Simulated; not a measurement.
Computed with DFT PBE, scalar-relativistic, plane waves, PAW. Settings: cutoff 420 eV, Γ-centred meshes spaced at most about 0.3 Å⁻¹, and about 0.25 Å⁻¹ or finer for metals (2π included), Gaussian smearing. Spin is collinear.

The zero of energy is the elements' standard structures at the same level; no fitted shifts are applied.

These are static total energies at zero pressure. The magnetic state reached may not be the lowest.

The competitors are the elements and 8 reference phases of this chemical system (from databases or known types: Fe13Co3, Fe15Co, Fe3Co, Fe5Co3, Fe7Co, Fe9Co7, FeCo, FeCo3), relaxed at the same level; other known phases may be missing.

Question: Suggest a crystal containing Fe and Co that lies within 0.1 eV/atom of the hull of database phases or under it, and is metallic.

Answer: Fe3Co2, space group R-3m (No. 166), at -0.021 eV/atom against the elements, with no gap on its mesh. Around Fe on a site of symmetry 3m lie 4 Co at 2.45–2.46 Å, 4 Fe at 2.46 Å, 3 Fe at 2.84 Å and 3 Co at 2.85 Å; around Fe on a site of symmetry -3m lie 6 Fe at 2.46 Å, 2 Co at 2.47 Å and 6 Co at 2.84 Å; Co has 5 Fe at 2.45–2.47 Å, 3 Co at 2.47 Å and 6 Fe at 2.84–2.85 Å.

```cif
data_structure
_symmetry_space_group_name_H-M 'R-3m:H'
_symmetry_Int_Tables_number 166
_cell_length_a 4.0233
_cell_length_b 4.0233
_cell_length_c 12.2979
_cell_angle_alpha 90.000
_cell_angle_beta 90.000
_cell_angle_gamma 120.000
_cell_volume 172.39
loop_
_atom_site_label
_atom_site_type_symbol
_atom_site_symmetry_multiplicity
_atom_site_Wyckoff_symbol
_atom_site_fract_x
_atom_site_fract_y
_atom_site_fract_z
_atom_site_occupancy
Fe1 Fe 6 c 0.00000 0.00000 0.89979 1
Fe2 Fe 3 b 0.66667 0.33333 0.83333 1
Co1 Co 6 c 0.00000 0.00000 0.70098 1
```

The lowest competing mixture:

| phase | space group | source | share of atoms | ΔE_f (eV/atom) |
| --- | --- | --- | --- | --- |
| Fe5Co3 | Im-3m (No. 229) | Materials Project | 0.6000 | -0.067 |
| Fe9Co7 | Pm-3m (No. 221) | Materials Project | 0.4000 | -0.067 |

The candidate lies 46 meV/atom above it. The candidate matches no cell in the subsets of the Crystallography Open Database and the Materials Project at hand. Such a margin is small enough for a metastable phase. Whether it is a true minimum wasn't tested by phonons. It carries parallel moments up to 2.6 μB. Other answers may fit too; this one was computed.
